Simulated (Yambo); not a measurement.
Yambo run on MgO2H2 (space group P-3m1, No. 164). The wavefunctions are PBEsol (pw.x of Quantum ESPRESSO, ONCV potentials, no spin-orbit coupling) ones on a 6×6×4 mesh (12 occupied bands); a = 3.155 Å, b = 3.155 Å, c = 4.594 Å, α = 90.00°, β = 90.00°, γ = 120.00°.

Yambo input:

```
rim_cut
gw0
dyson
el_el_corr
HF_and_locXC
ppa
em1d
RandQpts= 1000000
RandGvec= 1 Ry
EXXRLvcs= 84 Ry
VXCRLvcs= 336 Ry
Chimod= "HARTREE"
% BndsRnXp
 2 | 77 |
%
NGsBlkXp= 8 Ry
% LongDrXp
 1.0 | 1.0 | 1.0 |
%
PPAPntXp= 55 eV
% GbndRnge
 1 | 77 |
%
GTermKind= "BG"
DysSolver= "n"
ExtendOut
% QPkrange
 1 | 1 | 12 | 13 |
%
```

k points by index: 1 = Γ.

Table of the .qp output:

```
#    K-point    Band    Eo [eV]    E [eV]    E-Eo [eV]    Vxc [eV]    Vnlxc [eV]    Sc|Eo [eV]    Sc|E [eV]    dSc/dw|Eo [eV]    Re(Z)    Im(Z)
#
    1    12    0.000000    -1.762058    -1.762058    -19.80094    -25.79235    3.856331    4.229353    -5.760257    0.825296    -0.901130E-3
    1    13    4.390188    5.490951    1.100763    -11.79385    -7.225902    -3.309994    -3.467184    -3.885607    0.875048    -0.639099E-3
```
(The two width columns are left out.) Convergence of these settings isn't established.

Geometry relaxed with PBE+D3(BJ).
